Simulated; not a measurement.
# Data sheet: BN (DFT)

BN:
```cif
data_B6N6
_chemical_formula_sum 'B6 N6'
_space_group_name_H-M_alt 'P63mc'
_space_group_IT_number 186
_space_group_name_Hall 'P 6c -2c'
_cell_length_a 2.50560
_cell_length_b 2.50560
_cell_length_c 19.80020
_cell_angle_alpha 90.000
_cell_angle_beta 90.000
_cell_angle_gamma 120.000
loop_
_atom_site_label
_atom_site_type_symbol
_atom_site_symmetry_multiplicity
_atom_site_Wyckoff_symbol
_atom_site_fract_x
_atom_site_fract_y
_atom_site_fract_z
_atom_site_occupancy
B1 B 2 a 0.00000 0.00000 0.08351 1
N1 N 2 b 0.33333 0.66667 0.08362 1
B2 B 2 b 0.33333 0.66667 0.25006 1
N2 N 2 b 0.66667 0.33333 0.25017 1
B3 B 2 b 0.66667 0.33333 0.41628 1
N3 N 2 a 0.00000 0.00000 0.41636 1
```

Space group P6_3mc (No. 186); conventional cell a = 2.5056 Å, b = 2.5056 Å, c = 19.8002 Å, α = 90.00°, β = 90.00°, γ = 120.00°.

Method: PBE+D3(BJ) (plane waves, PAW). The cell and atoms are relaxed at this level. Other levels are named where they apply.

**Cell and energy**

* **Volume per atom**: 8.97 Å³
* **Density**: 2.30 g/cm³
* **Formation energy from the elements (no fitted shifts)**: -1.25 eV/atom

**Electronic structure**

- Band gap = 4.16 eV (indirect)
- Valence-band maximum = on the K–Γ line, 7 % of the way from K
- Conduction-band minimum = at M (3 equivalent valleys)
- Smallest direct gap on the standard path = 4.53 eV
- Electron effective mass = 0.26, 1.1, 2.7 mₑ (principal values)

**Mechanics**

* **Bulk modulus (Birch–Murnaghan fit)**: 279 kbar
* **Pressure derivative B′**: 11.1

The start of the workflow was typed in or built on a structure type. Its sites differ from those of the usual phase in this space group: another stacking or structure type. The PBE+D3(BJ) relaxation kept the symmetry of its start; whether a distortion lowers the energy is not shown. The references are the lowest solids computed at this level, not always the standard phases (solids in place of the gases).

Potentials: the earlier of the program's two PAW sets.
